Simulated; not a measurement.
**ThS, relaxed from a CuPt-type start to space group Fm-3m (read at 0.02 Å)**

**What was measured.** A cell as deposited of cubic ThS (space group Fm-3m), temperature not stated, from the Crystallography Open Database (1971), has a = 5.671 Å and 22.80 Å³/atom.

The computed numbers are results of PBEsol, scalar-relativistic (no spin polarisation) in a plane-wave PAW code at 420 eV, Γ-centred 10×10×10 mesh, 0.05 eV Gaussian smearing. The datasets are the program's generated set soft_2.

```xyz
2
Lattice="1.9991 1.1542 3.2614 -1.9991 1.1542 3.2614 0.0000 -2.3083 3.2614" Properties=species:S:1:pos:R:3 pbc="T T T"
Th    0.0000    0.0000    4.8921
S     0.0000    0.0000    0.0000
```

The start was a prototype's sites filled with these elements; the Crystallography Open Database holds the compound in this structure.

The cell above was scaled in volume, and shape and atoms were relaxed at each volume within its symmetry. Energies are counted from the cell above.

```tsv
V (Å³/atom)	ΔE (meV/atom)	P from the stress (GPa)
21.672	15.93	5.87
22.124	3.84	2.77
22.575	0.00	0.00
23.027	3.57	-2.48
23.478	13.78	-4.71
```

Task: Do the energies and the pressures agree? Compare −ΔE/ΔV between neighbouring points (1 meV/Å³ = 0.1602 GPa) with the mean of their pressures.

Result: 
| interval (Å³/atom) | −ΔE/ΔV (GPa) | mean P (GPa) |
| --- | --- | --- |
| 21.67 to 22.12 | 4.3 | 4.3 |
| 22.12 to 22.58 | 1.4 | 1.4 |
| 22.58 to 23.03 | -1.3 | -1.2 |
| 23.03 to 23.48 | -3.6 | -3.6 |
They differ by 0.03 GPa at most.

Task: What do the two routes give for V0, B0 and B0′?

Result: A third-order Birch–Murnaghan fit of the energies: V0 = 22.58 Å³/atom, B0 = 131 GPa, B0′ = 4.5. A polynomial of P in ln V, with B = −dP/d ln V at P = 0: V0 = 22.58 Å³/atom, B0 = 131 GPa, B0′ = 4.5.

B0·V0 = 131.2 GPa × 22.58 Å³ = 18.49 eV/atom sets the scale: near the minimum ΔE ≈ ½ B0 V0 x², with x = V/V0 − 1, and a pressure of 1.3 GPa squeezes the volume by about 1 %. At the ends of the curve: x = −4.0 % predicts 14.8 meV/atom and the run gives 15.9; x = +4.0 % predicts 14.8 meV/atom and the run gives 13.8. The curve is steeper than the parabola on the compressed side and flatter on the expanded side: the bulk modulus rises with pressure.

**Against experiment.** PBEsol gives 5.652 Å and 22.58 Å³/atom, −1.0 % in volume (−0.3 % in length) from the database's cell. PBEsol was built to cure PBE's overestimate of volumes, and the static lattice lacks thermal expansion.

For elements this heavy, spin–orbit coupling would shift levels and gaps; it isn't included here. The run is a metal.

Wall-clock times with 2 atoms in the input, where recorded: PBEsol fixed-volume relaxation (4 runs), 7.9 to 10 s each; PBEsol single point, 14 s. They ran on 4 threads (processor not recorded). This isn't a like-for-like benchmark. The program was a development build.
